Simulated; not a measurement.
# PbO — field gradients at the nuclei

The cell is a structure deposited in the COD, its atoms then relaxed with PBE in this cell.

```xyz
4
Lattice="3.9744 0.0000 0.0000 0.0000 3.9744 0.0000 0.0000 0.0000 5.0220" Properties=species:S:1:pos:R:3 pbc="T T T"
Pb    0.0000    1.9872    1.2066
Pb    1.9872    0.0000    3.8154
O     0.0000    0.0000    0.0000
O     1.9872    1.9872    0.0000
```

Atom numbers follow the list; atoms alike are taken as one site, whose name carries the number of the first.

All values are calculated (DFT, PBE, plane waves and PAW, scalar-relativistic, 420 eV cutoff, Γ-centred 6×6×5 k-points, Fermi–Dirac smearing 0.02 eV), not measured.

V_zz is the principal component of the electric field gradient with the largest magnitude, η = (V_xx − V_yy)/V_zz and C_Q = eQV_zz/h. Directions are in the Cartesian axes of the cell vectors above, for the atom listed; none is given where the gradient is under 0.02 or η is above 0.95.

Q: What field gradients does the calculation give at each kind of site?

A: 

```
site  first atom     first shell  V_zz (10²¹ V/m²)     η  direction of V_zz (x, y, z)
  Pb           1   4 O at 2.32 Å             -23.5  0.00               0.00 0.00 1.00
   O           3  4 Pb at 2.32 Å              0.21  0.00               0.00 0.00 1.00
```

An axis of threefold or higher order runs through Pb and O, so V_zz lies along it and η is zero.

Spin–orbit coupling is left out, which by the program's warning shifts gradients at and beside heavy atoms such as Pb by some per cent, and by up to a factor of two.

Time and hardware: the run behind this (4 atoms in its input) took 11 s of wall time on one thread of Arm Neoverse V2, with a peak memory of 0.42 GiB. The command was `dft run input.yaml --threads 1 --pin off --max-ram 3072MiB --backend cpu --events-out ev --progress --plain --runs-dir out`. The host was shared, and the program was a development build.
